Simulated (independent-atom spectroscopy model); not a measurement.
# Neutron scattering length density of BaSrCeTiO₆

Material: BaSrCeTiO₆, density 5.825 g/cm³ (from a DFT-relaxed cell). Calculated from tabulated bound coherent scattering lengths (real part) and cross sections, with absorption scaled as 1/v; nuclear scattering only.

Wavelength 2.5 Å.

- Scattering length density: 3.33 × 10⁻⁶ Å⁻²
- Critical q: 0.0129 Å⁻¹
- Absorption coefficient: 0.0872 cm⁻¹
- Incoherent coefficient: 0.0212 cm⁻¹
- N × coherent cross section (no crystal structure): 0.270 cm⁻¹
- 1/e length, absorption and incoherent: 92.2 mm
- X-ray scattering length density at Cu Kα (rₑNΣf₁, Henke): 42.6 × 10⁻⁶ Å⁻²
